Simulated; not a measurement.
A run. Input:

Input:
```yaml
crystal:
  lattice:
    - [2.1767781189, 1.2567634329, 9.9563587659]
    - [-2.1767781189, 1.2567634329, 9.9563587659]
    - [0.0, -2.5135268658, 9.9563587659]
  atoms:
    - { symbol: Bi, position: [0.4002617934, 0.4002617934, 0.4002617934] }
    - { symbol: Bi, position: [0.5997382066, 0.5997382066, 0.5997382066] }
    - { symbol: Te, position: [0.0, 0.0, 0.0] }
    - { symbol: Te, position: [0.2089772185, 0.2089772185, 0.2089772185] }
    - { symbol: Te, position: [0.7910227815, 0.7910227815, 0.7910227815] }
kpoints:
  mp_grid: { grid: [7, 7, 7] }
  band_path:
    path:
      - [[0.0, 0.0, 0.0], [0.5, 0.5, 0.5], [0.8227111269, 0.1772888731, 0.5]]  # Γ-T-H_2
      - [[0.5, -0.1772888731, 0.1772888731], [0.5, 0.0, 0.0], [0.0, 0.0, 0.0], [0.3386444366, -0.3386444366, 0.0]]  # H_0-L-Γ-S_0
      - [[0.6613555634, 0.0, 0.3386444366], [0.5, 0.0, 0.5], [0.0, 0.0, 0.0]]  # S_2-F-Γ
      - [VBM, CBM]
    npoints: 16
basis: { xc_grid: 2 }
hamiltonian:
  xc: lda
  pseudopotentials: { kind: paw }
scf:
  n_extra_bands: 10
  convergence: { dr2_threshold: 0.0000000001 }
  occupations: { method: fixed }
checkpoint: { write: static.run }
output:
  forces: true
  stress: true
  eigenvalues: true
  cutoff_correction: 700 eV
  dos:
    e_range: [-15.0, 12.0]
    de: 0.05
    nscf_kmesh: { grid: [11, 11, 11] }
    projected: { site_lists: { cell: [Bi, Te] } }
```

Output (shortened):

```
basis.fft_grid_basis auto: the FFT boxes are laid along the combinations [[1, 0, -1], [0, 1, -1], [0, 0, 1]] of the cell's own vectors, 4.354, 4.354 and 10.269 …
Pseudopotential: Bi, paw, valence charge 15
Pseudopotential: Te, paw, valence charge 16
Functional definition: SPW92
Crystal: 5 atoms, lattice volume = 163.425 Å³
Basis set: ecut = 420 eV, 3225 PW (Γ), FFT grids on a1−a3, a2−a3, a3, exchange–correlation on 60×60×144 points (8 copies of the dense FFT grid, shifted against one another)
Bands: 49, of which v1, the nominal top of the filled ones, is band 39 counted from 1 (38 counted from 0)
Symmetry: 12 space group operations
Space group: R-3m (ITA 166), of the structure as read, at distance tolerance 5.5e-5 Å
k-points: 44 of 343
SCF iter   1: F=—  HF=-44654.401514 eV  |F-HF|=—  |Δ(HF+E_count)|=         —  Δρ=4.10e-3  dr2=1.49e-2  ethr=1.77e-3  ⟨swp⟩=5.1  Hψ=7411  notcnv=0  defer=332
preconditioner: auto → Resta (q_TF=auto, 2.412 Å⁻¹)
SCF iter   2: F=—  HF=-44654.394553 eV  |F-HF|=—  |Δ(HF+E_count)|=   6.96e-3  Δρ=2.18e-3  dr2=3.73e-3  ethr=1.91e-5  ⟨swp⟩=2.6  Hψ=3818  notcnv=0  defer=350
SCF iter   3: F=—  HF=-44654.393816 eV  |F-HF|=—  |Δ(HF+E_count)|=   7.37e-4  Δρ=4.72e-4  dr2=1.94e-3  ethr=4.78e-6  ⟨swp⟩=2.2  Hψ=3506  notcnv=0  defer=348
SCF iter   4: F=—  HF=-44654.393594 eV  |F-HF|=—  |Δ(HF+E_count)|=   2.22e-4  Δρ=1.97e-4  dr2=1.22e-4  ethr=2.49e-6  ⟨swp⟩=2.0  Hψ=2250  notcnv=0  defer=348
SCF iter   5: F=—  HF=-44654.393573 eV  |F-HF|=—  |Δ(HF+E_count)|=   2.08e-5  Δρ=5.83e-5  dr2=7.61e-6  ethr=1.57e-7  ⟨swp⟩=2.5  Hψ=3750  notcnv=0  defer=282
SCF iter   6: F=—  HF=-44654.393570 eV  |F-HF|=—  |Δ(HF+E_count)|=   3.07e-6  Δρ=1.34e-5  dr2=3.23e-7  ethr=9.76e-9  ⟨swp⟩=2.5  Hψ=3766  notcnv=0  defer=204
SCF iter   7: F=—  HF=-44654.393561 eV  |F-HF|=—  |Δ(HF+E_count)|=   9.08e-6  Δρ=4.10e-6  dr2=3.31e-8  ethr=4.14e-10  ⟨swp⟩=2.0  Hψ=3754  notcnv=0  defer=172
SCF iter   8: F=—  HF=-44654.393561 eV  |F-HF|=—  |Δ(HF+E_count)|=   6.50e-9  Δρ=8.52e-7  dr2=1.88e-9  ethr=4.25e-11  ⟨swp⟩=2.0  Hψ=3759  notcnv=0  defer=172
SCF iter  10: F=-44654.393561 eV  HF=-44654.393561 eV  |F-HF|=7.28e-12  |Δ(HF+E_count)|=  7.28e-11  Δρ=5.88e-8  dr2=7.07e-12  ethr=1.00e-12  ⟨swp⟩=15.8  Hψ=13295  notcnv=0
SCF 1 converged in 10 iterations: F = -44654.393561 eV  dr2 = 7.07e-12
NSCF: frozen V_eff on 32 k-points
NSCF: frozen V_eff on 32 k-points
NSCF: frozen V_eff on 32 k-points
NSCF: frozen V_eff on 32 k-points
NSCF: frozen V_eff on 21 k-points
NSCF: frozen V_eff on 18 k-points
NSCF: frozen V_eff on 32 k-points
NSCF: frozen V_eff on 5 k-points
NSCF: frozen V_eff on 32 k-points
NSCF: frozen V_eff on 15 k-points
NSCF: frozen V_eff on 9 k-points
NSCF: frozen V_eff on 3 k-points
NSCF: frozen V_eff on 132 k-points
NSCF: frozen V_eff on 146 k-points
SCF converged after 10 iterations
Free energy (F): -44654.393561 eV
Harris-Foulkes:  -44654.393561 eV  (|F-HF|=7.28e-12)
Internal energy: -44654.393561 eV  (E = F + TS)
E sigma→0 (E₀):  -44654.393561 eV
Estimated correction to a cutoff of 700 eV: -0.006932 eV
Fermi energy:    9.557319 eV
--- Per-component energies (eV) ---
  E_band       = -973.801938
  E_kinetic    = 1152.100676
  E_local      = -6737.469581  (includes V_loc(G=0)·N_el)
  E_nonlocal   = 215.550214
  E_hartree    = 3363.895784
  E_xc         = -674.911860
  E_vxc        = -606.663653  (∫ρ·V_xc dr)
  E_paw        = -34234.901116  (= ΣΔE_a)
  E_vpaw       = -1725.109527  (= ΣTr[D̂ρ^β])
  E_aug_tail   = -0.001629  (compensation charges beyond the density's cutoff)
  E_ewald      = -7740.682264
  E_core_change = 2.026214  (= ΣΔE_core)
  E_smearing   =  0.000000  (= −TS)
  E_closure    = 0.000000  (closes the sum)
  Σ components = -44654.393561   (vs F -44654.393561, Δ=0.00e0)
  [band-id]    e_kinetic+e_local+e_nonlocal+2·e_hartree+e_vxc+e_vpaw+e_augmentation_tail = -973.801931   (vs E_band -973.801938, Δ=7.05e-6)
--- Forces (eV/Å), atoms counted from 1 ---
  atom   1  Bi     0.00000000     0.00000000    -0.00552497
  atom   2  Bi     0.00000000     0.00000000     0.00552497
  atom   3  Te     0.00000000     0.00000000     0.00000000
  atom   4  Te     0.00000000     0.00000000    -0.00737356
  atom   5  Te     0.00000000     0.00000000     0.00737356
  max |Σ_I F_I| component: 2.60e-18 eV/Å
--- Stress (GPa, compression-positive) ---
       -0.001946       0.000000       0.000000
        0.000000      -0.001946       0.000000
        0.000000       0.000000      -0.000272
  P = ⅓ Tr σ = -0.0014 GPa (-0.014 kbar)
--- Band table (eV; the first three rows and the last of 44) ---
  k-point 0: bands = ["-27.1373", "-27.1373", "-27.1293", "-27.1276", "-27.1276", "-27.1264", "-27.1259", "-27.1259", "-27.1244", "-27.1244", "-26.9727", "-26.9687", "-26.9687", "-26.9396", "-26.9396", "-13.5492", "-13.5492", "-13.5469", "-13.5469", …
  k-point 1: bands = ["-27.1373", "-27.1370", "-27.1290", "-27.1279", "-27.1272", "-27.1271", "-27.1259", "-27.1255", "-27.1244", "-27.1243", "-26.9726", "-26.9688", "-26.9688", "-26.9395", "-26.9393", "-13.5516", "-13.5490", "-13.5474", "-13.5451", …
  k-point 2: bands = ["-27.1372", "-27.1362", "-27.1294", "-27.1284", "-27.1270", "-27.1264", "-27.1259", "-27.1253", "-27.1243", "-27.1242", "-26.9723", "-26.9690", "-26.9688", "-26.9395", "-26.9387", "-13.5575", "-13.5542", "-13.5449", "-13.5421", …
  k-point 43: bands = ["-27.1373", "-27.1370", "-27.1290", "-27.1279", "-27.1272", "-27.1271", "-27.1259", "-27.1255", "-27.1244", "-27.1243", "-26.9726", "-26.9688", "-26.9688", "-26.9395", "-26.9393", "-13.5516", "-13.5490", "-13.5474", "-13.5451", …
```

Cost: around 120 core-seconds (rough) on shared cores.

Symmetry was held in the LDA relaxation; of distortions, only those at the zone centre were tested. A crystal of weakly bound layers computed without a dispersion correction: the cell and the soft elastic constants depend strongly on that. Scalar-relativistic: spin–orbit coupling is off unless named, which matters more the heavier the elements.

Potentials: the later of the program's two PAW sets.

The program is a plane-wave DFT code.
